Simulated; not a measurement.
## K3Ag under strains and displacements

Level of theory: DFT PBEsol, scalar-relativistic, plane waves, PAW.

Settings: cutoff 420 eV, Γ-centred mesh 6×6×6 on the computed 4-atom cell, Gaussian smearing of 0.10 eV; no spin polarisation.

Reference cell:

```
K Ag
1.0
     5.77775    0.00000    0.00000
     0.00000    5.77775    0.00000
     0.00000    0.00000    5.77775
K Ag
3 1
Cartesian
  2.8889 0.0000 0.0000
  0.0000 2.8889 0.0000
  0.0000 0.0000 2.8889
  2.8889 2.8889 2.8889
```

Each variant moves atoms of this cell by the vectors given, if any (Å), and then applies a symmetric strain (tensor components, Cartesian axes). The reference cell isn't relaxed at this level. Energies are per atom at zero smearing, counted from the lowest variant. Pressure is positive in compression.

1. no strain; moves: K1 (0.000, 0.000, 0.150)
2. strain (xx yy zz yz xz xy, %) 4.36 4.36 4.36 2.00 -2.00 2.00
3. strain (xx yy zz yz xz xy, %) 0.45 0.45 0.01 0.00 0.00 1.00; moves: K1 (0.071, 0.054, 0.000); K2 (-0.054, -0.071, 0.000); K3 (0.127, -0.127, 0.000); Ag4 (-0.144, 0.144, 0.000)
4. strain (xx yy zz yz xz xy, %) 2.71 2.71 2.71 2.00 -2.00 2.00

**Question.** Order the variants by energy, lowest first.

**Answer.** 1 (0.0 meV/atom), 3 (3.4 meV/atom), 4 (16.6 meV/atom), 2 (29.5 meV/atom).

**Question.** Order them by pressure, highest first.

**Answer.** 3 (-0.43 GPa), 1 (-0.43 GPa), 4 (-0.74 GPa), 2 (-0.88 GPa).

Timing: 4 timed runs behind this (PBEsol single point; inputs of 4 atoms) took 8.9 to 26 s of wall time each, on one thread (processor not recorded). Launch command: `dft run input.yaml --threads 1 --pin off --max-ram 1331MiB --backend cpu --events-out ev --progress --plain --runs-dir out`. The program was a development build.
